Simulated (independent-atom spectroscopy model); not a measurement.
# X-ray reflectivity of Si₃N₄ / ZnSe / TiSi₂ / Ta / Si

Model calculation of the specular X-ray reflectivity by Parratt recursion with Névot-Croce roughness and Henke factors; no beam divergence or background; θ is the grazing angle of incidence, not 2θ. Photon energy 8047.8 eV; layers from the top.

```
layer  density (g/cm³)  thickness (nm)  roughness of its top (nm)
Si₃N₄             2.77            16.8                       0.73
 ZnSe             4.52            2.23                       0.55
TiSi₂             3.88            37.5                       0.35
   Ta            15.13            55.5                       0.54
   Si             2.33       substrate                        0.6
```

```
θ (°)  log₁₀ R
 0.06     0.00
 0.07     0.00
 0.08     0.00
 0.09    -0.01
  0.1    -0.01
 0.11    -0.01
 0.12    -0.01
 0.13    -0.01
 0.14    -0.01
 0.15    -0.01
 0.16    -0.01
 0.17    -0.01
 0.18    -0.01
 0.19    -0.02
  0.2    -0.02
 0.21    -0.02
 0.22    -0.03
 0.23    -0.03
 0.24    -0.04
 0.25    -0.06
 0.26    -0.10
 0.27    -0.23
 0.28    -0.70
 0.29    -1.20
  0.3    -1.40
 0.31    -0.98
 0.32    -0.45
 0.33    -0.43
 0.34    -0.70
 0.35    -1.04
 0.36    -0.52
 0.37    -0.35
 0.38    -0.37
 0.39    -0.50
  0.4    -0.67
 0.41    -0.58
 0.42    -0.44
 0.43    -0.41
 0.44    -0.45
 0.45    -0.53
```

The reflectivity stays below one half from 0.28° on. Away from its ends the grid shows 3 minima deeper than 0.02 in log₁₀ R, and log₁₀ R is -0.5 at 0.45°. Above the critical angle this step would barely resolve the fastest fringes.
